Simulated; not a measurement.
Here is the system:

Si:
```cif
data_Si4
_chemical_formula_sum 'Si4'
_space_group_name_H-M_alt 'P 1'
_space_group_IT_number 1
_cell_length_a 5.08010
_cell_length_b 5.08010
_cell_length_c 5.08010
_cell_angle_alpha 98.231
_cell_angle_beta 98.231
_cell_angle_gamma 135.533
loop_
_space_group_symop_operation_xyz
  'x, y, z'
loop_
_atom_site_label
_atom_site_type_symbol
_atom_site_fract_x
_atom_site_fract_y
_atom_site_fract_z
_atom_site_occupancy
Si1 Si 0.17872 0.17872 0.35744 1
Si2 Si 0.82128 0.82128 0.64256 1
Si3 Si 0.17872 0.82128 0.00000 1
Si4 Si 0.82128 0.17872 0.00000 1
```

This is the HSE06-relaxed structure.

Problem. All from HSE06 in a plane-wave PAW code, unless another level is named. Give the smallest direct gap on the standard path.

Solution. 0.95 eV.

Problem. Next, the band gap?

Solution. 0.77 eV (indirect).

Problem. Predict the conduction-band minimum.

Solution. on the Γ–Z line, 46 % of the way from Γ (2 equivalent valleys).

Problem. Give the valence-band maximum.

Solution. at M.

Space group I4/mmm. The workflow started from a Materials Project entry (that database holds measured and hypothetical structures alike); the Crystallography Open Database copy checked does not list it. It is not the phase usual at ambient conditions (space group No. 227). Symmetry was held in the HSE06 relaxation; its stability against distortions is not shown here. The hybrid was solved on a coarse mesh, the path and, where they were found, the r²SCAN edge points; its band edges are the extreme levels among these.

Potentials: the later of the program's two PAW sets.
